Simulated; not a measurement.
Input:

Input:
```yaml
crystal:
  lattice:
    - [-3.025, 3.025, 3.025]
    - [3.025, -3.025, 3.025]
    - [3.025, 3.025, -3.025]
  atoms:
    - { symbol: Cs, position: [0.0, 0.0, 0.0] }
kpoints:
  mp_grid: { grid: [10, 10, 10] }
basis: { xc_grid: 2 }
hamiltonian:
  xc: pbe
  dispersion: d3bj
  pseudopotentials: { kind: paw }
scf:
  occupations: { method: gaussian, width: 0.1 }
relax:
  f_tol: 0.01
  max_steps: 60
  cell: { stress_tol: 0.004 }
output: { eigenvalues: true }
```

Output (shortened):

```
Pseudopotential: Cs, paw, valence charge 9
Functional definition: PBE
Crystal: 1 atoms, lattice volume = 110.723 Å³
Basis set: ecut = 420 eV, 2171 PW (Γ), exchange–correlation on 72×72×72 points (8 copies of the dense FFT grid, shifted against one another)
Bands: 9, of which v1, the nominal top of the filled ones, is band 5 counted from 1 (4 counted from 0)
Symmetry: 48 space group operations
Space group: Im-3m (ITA 229), of the structure as read, at distance tolerance 4.8e-5 Å
k-points: 47 of 1000
SCF iter   1: F=—  HF=-5670.854593 eV  |F-HF|=—  |Δ(HF+E_count)|=         —  Δρ=2.16e-4  dr2=4.13e-5  ethr=1.77e-3  ⟨swp⟩=5.9  Hψ=3460  notcnv=0
preconditioner: auto → Kerker (q_TF=auto, 1.796 Å⁻¹)
SCF iter   2: F=—  HF=-5670.854842 eV  |F-HF|=—  |Δ(HF+E_count)|=   2.50e-4  Δρ=1.34e-4  dr2=3.15e-5  ethr=4.58e-7  ⟨swp⟩=3.4  Hψ=1181  notcnv=0
SCF iter   3: F=—  HF=-5670.854860 eV  |F-HF|=—  |Δ(HF+E_count)|=   1.72e-5  Δρ=3.98e-5  dr2=3.59e-6  ethr=3.50e-7  ⟨swp⟩=2.4  Hψ=632  notcnv=0
SCF iter   4: F=—  HF=-5670.854860 eV  |F-HF|=—  |Δ(HF+E_count)|=   1.30e-7  Δρ=1.30e-5  dr2=5.95e-7  ethr=3.99e-8  ⟨swp⟩=1.0  Hψ=413  notcnv=0
iter 5 did not close the SCF: its close was put off for the readings that it lacked (scf_convergence_deferred on its scf_iter line)
SCF iter   5: F=-5670.854860 eV  HF=-5670.854860 eV  |F-HF|=4.78e-8  |Δ(HF+E_count)|=   2.14e-7  Δρ=6.89e-6  dr2=6.45e-8  ethr=6.61e-9  ⟨swp⟩=2.5  Hψ=580  notcnv=0
SCF iter   6: F=-5670.854860 eV  HF=-5670.854860 eV  |F-HF|=2.48e-9  |Δ(HF+E_count)|=   5.63e-8  Δρ=1.87e-6  dr2=2.17e-9  ethr=7.17e-10  ⟨swp⟩=2.8  Hψ=1694  notcnv=0
SCF 1 converged in 6 iterations: F = -5670.854860 eV  dr2 = 2.17e-9
relax step   1: F+E_penalty+E_count = -5670.85486001 eV  Δ(F+E_penalty+E_count) = +0.000e0 eV  max|allowed force component| = 0.000e0 eV/Å  Δτ_max = 0.0000 Å  P = -0.010 GPa  Ω = 110.723 Å³  (6 SCF iters, dr2 threshold 1.00e-7 eV, accepted)
Crystal: 1 atoms, lattice volume = 110.684 Å³
iter 1 solved again at ethr=1.03e-10 eV; its pass at ethr=3.10e-3 eV (dr2=9.29e-9 eV) is discarded
SCF iter   1: F=—  HF=-5670.854863 eV  |F-HF|=—  |Δ(HF+E_count)|=         —  Δρ=2.16e-6  dr2=3.05e-9  ethr=1.03e-10  ⟨swp⟩=3.0  Hψ=4109  notcnv=0
preconditioner: auto → Kerker (q_TF=auto, 1.796 Å⁻¹)
SCF iter   2: F=—  HF=-5670.854862 eV  |F-HF|=—  |Δ(HF+E_count)|=   3.69e-7  Δρ=1.28e-6  dr2=1.28e-9  ethr=3.38e-11  ⟨swp⟩=1.0  Hψ=423  notcnv=0
SCF iter   3: F=-5670.854862 eV  HF=-5670.854862 eV  |F-HF|=7.00e-11  |Δ(HF+E_count)|=   1.47e-9  Δρ=1.65e-7  dr2=2.11e-11  ethr=2.86e-12  ⟨swp⟩=3.0  Hψ=1617  notcnv=0
SCF 2 converged in 3 iterations: F = -5670.854862 eV  dr2 = 2.11e-11
relax step   2: F+E_penalty+E_count = -5670.85486240 eV  Δ(F+E_penalty+E_count) = -2.393e-6 eV  max|allowed force component| = 0.000e0 eV/Å  Δτ_max = 0.0000 Å  P = -0.009 GPa  Ω = 110.684 Å³  energy of the carried Pulay correction = +2.764e-8 eV  (3 SCF …
Crystal: 1 atoms, lattice volume = 110.182 Å³
Basis set: ecut = 420 eV, 2123 PW (Γ), exchange–correlation on 72×72×72 points (8 copies of the dense FFT grid, shifted against one another)
iter 1 solved again at ethr=1.36e-8 eV; its pass at ethr=3.10e-3 eV (dr2=1.22e-6 eV) is discarded
SCF iter   1: F=—  HF=-5670.854878 eV  |F-HF|=—  |Δ(HF+E_count)|=         —  Δρ=1.34e-5  dr2=4.58e-7  ethr=1.36e-8  ⟨swp⟩=3.1  Hψ=4145  notcnv=0
preconditioner: auto → Kerker (q_TF=auto, 1.797 Å⁻¹)
SCF iter   2: F=—  HF=-5670.854877 eV  |F-HF|=—  |Δ(HF+E_count)|=   2.38e-7  Δρ=8.04e-6  dr2=2.04e-7  ethr=5.08e-9  ⟨swp⟩=1.0  Hψ=423  notcnv=0
SCF iter   3: F=—  HF=-5670.854877 eV  |F-HF|=—  |Δ(HF+E_count)|=   2.21e-9  Δρ=2.34e-6  dr2=1.08e-8  ethr=2.27e-9  ⟨swp⟩=2.6  Hψ=616  notcnv=0
SCF iter   4: F=—  HF=-5670.854877 eV  |F-HF|=—  |Δ(HF+E_count)|=   5.54e-9  Δρ=4.43e-7  dr2=4.58e-10  ethr=1.20e-10  ⟨swp⟩=2.0  Hψ=639  notcnv=0
SCF iter   5: F=-5670.854877 eV  HF=-5670.854877 eV  |F-HF|=3.55e-11  |Δ(HF+E_count)|=  4.77e-10  Δρ=1.35e-7  dr2=3.37e-11  ethr=2.47e-12  ⟨swp⟩=4.2  Hψ=1263  notcnv=0
SCF 3 converged in 5 iterations: F = -5670.854877 eV  dr2 = 3.37e-11
relax step   3: F+E_penalty+E_count = -5670.85487727 eV  Δ(F+E_penalty+E_count) = -1.488e-5 eV  max|allowed force component| = 0.000e0 eV/Å  Δτ_max = 0.0000 Å  P = +0.000 GPa  Ω = 110.182 Å³  energy of the carried Pulay correction = +3.869e-7 eV  (5 SCF …
Crystal: 1 atoms, lattice volume = 110.182 Å³
iter 1 solved again at ethr=3.70e-8 eV; its pass at ethr=3.10e-3 eV (dr2=3.33e-6 eV) is discarded
SCF iter   1: F=—  HF=-5670.854878 eV  |F-HF|=—  |Δ(HF+E_count)|=         —  Δρ=2.18e-7  dr2=6.71e-11  ethr=3.70e-8  ⟨swp⟩=3.4  Hψ=4960  notcnv=0
preconditioner: auto → Kerker (q_TF=auto, 1.797 Å⁻¹)
SCF iter   2: F=—  HF=-5670.854877 eV  |F-HF|=—  |Δ(HF+E_count)|=   5.88e-7  Δρ=1.04e-7  dr2=1.33e-11  ethr=7.46e-13 (applied; sched 1.00e-12)  ⟨swp⟩=3.3  Hψ=849  notcnv=0
SCF iter   3: F=—  HF=-5670.854877 eV  |F-HF|=—  |Δ(HF+E_count)|=  3.00e-11  Δρ=6.18e-8  dr2=6.06e-12  ethr=1.48e-13 (applied; sched 1.00e-12)  ⟨swp⟩=1.7  Hψ=462  notcnv=0
SCF iter   4: F=—  HF=-5670.854877 eV  |F-HF|=—  |Δ(HF+E_count)|=  1.46e-11  Δρ=1.52e-8  dr2=2.67e-13  ethr=6.74e-14 (applied; sched 1.00e-12)  ⟨swp⟩=2.5  Hψ=604  notcnv=0
SCF iter   5: F=-5670.854877 eV  HF=-5670.854877 eV  |F-HF|=0.00e0  |Δ(HF+E_count)|=  9.09e-13  Δρ=2.34e-9  dr2=1.11e-14  ethr=1.00e-12  ⟨swp⟩=4.5  Hψ=1420  notcnv=0
SCF 4 converged in 5 iterations: F = -5670.854877 eV  dr2 = 1.11e-14
relax step   4: F+E_penalty+E_count = -5670.85487693 eV  Δ(F+E_penalty+E_count) = +3.468e-7 eV  max|allowed force component| = 0.000e0 eV/Å  Δτ_max = 0.0000 Å  P = +0.000 GPa  Ω = 110.182 Å³  stress off target by 1.89e-4 GPa  SCF on the basis re-selected at …
basis re-selected at this cell: Δ(F+E_penalty+E_count) = +3.468e-7 eV, ΔP = +0.000 GPa vs the last step
SCF converged after 5 iterations
Stability not checked: this state was not tested for a lower state beside it, because too few of the mixer's solves of this state at the end of the SCF gave a …
Free energy (F): -5670.854877 eV
Harris-Foulkes:  -5670.854877 eV  (|F-HF|=0.00e0)
Internal energy: -5670.845453 eV  (E = F + TS)
E sigma→0 (E₀):  -5670.850165 eV
Entropy (-TS):   -0.009424 eV (-9.424 meV/atom)
Fermi energy:    2.422476 eV
--- Per-component energies (eV) ---
  E_band       = -90.300681
  E_kinetic    = 140.844952
  E_local      = -385.584430  (includes V_loc(G=0)·N_el)
  E_nonlocal   = 30.239448
  E_hartree    = 134.825773
  E_xc         = -172.936532
  E_vxc        = -124.622430  (∫ρ·V_xc dr)
  E_paw        = -5066.767555  (= ΣΔE_a)
  E_vpaw       = -20.829769  (= ΣTr[D̂ρ^β])
  E_aug_tail   = -0.000001  (compensation charges beyond the density's cutoff)
  E_ewald      = -351.374345
  E_disp       = -0.092763  (pairwise vdW)
  E_smearing   = -0.009424  (= −TS)
  E_closure    = 0.000000  (closes the sum)
  Σ components = -5670.854877   (vs F -5670.854877, Δ=0.00e0)
  [band-id]    e_kinetic+e_local+e_nonlocal+2·e_hartree+e_vxc+e_vpaw+e_augmentation_tail = -90.300683   (vs E_band -90.300681, Δ=-1.78e-6)
--- Forces (eV/Å), atoms counted from 1 ---
  atom   1  Cs     0.00000000     0.00000000     0.00000000
  max |Σ_I F_I| component: 0.0 eV/Å
--- Stress (GPa, compression-positive) ---
        0.000189       0.000000       0.000000
        0.000000       0.000189       0.000000
        0.000000       0.000000       0.000189
  P = ⅓ Tr σ = 0.0002 GPa (0.002 kbar)
--- Band table (eV; the first three rows and the last of 47) ---
  k-point 0: bands = ["-21.4147", "-8.1529", "-8.1529", "-8.1529", "0.6942", "4.9329", "4.9329", "4.9329", "5.8227"]
  k-point 1: bands = ["-21.4139", "-8.1687", "-8.1580", "-8.1529", "0.8096", "4.8077", "4.8188", "5.0476", "5.6409"]
  k-point 2: bands = ["-21.4119", "-8.2094", "-8.1712", "-8.1530", "1.1381", "4.4024", "4.5420", "5.3864", "5.6047"]
  k-point 46: bands = ["-21.4000", "-8.2655", "-8.2655", "-8.2655", "3.0265", "3.0265", "5.5182", "5.5182", "5.5182"]
--- Relaxed structure (3 steps of the walk, 3 accepted, 1 SCFs on fresh bases) ---
  F+E_penalty+E_count = -5670.85487693 eV   max|allowed force component| = 0.000e0 eV/Å   (the final SCF, on the basis selected at the relaxed cell)
  cell:  # Å, volume = 110.1819 Å³
    - [-3.020067804853853, 3.020067804853853, 3.020067804853853]
    - [3.020067804853853, -3.020067804853853, 3.020067804853853]
    - [3.020067804853853, 3.020067804853853, -3.020067804853853]
  atoms:
    - { symbol: Cs, position: [0.0, 0.0, 0.0] }
```

Cost: very roughly 13 core-seconds on shared cores.

The cell was relaxed with PBE+D3(BJ) under the symmetry of its start. The pairwise dispersion correction was not fitted to metals. Scalar-relativistic: spin–orbit coupling is off unless named, which matters more the heavier the elements.

Potentials: the later of the program's two PAW sets.

The program is a plane-wave DFT code.
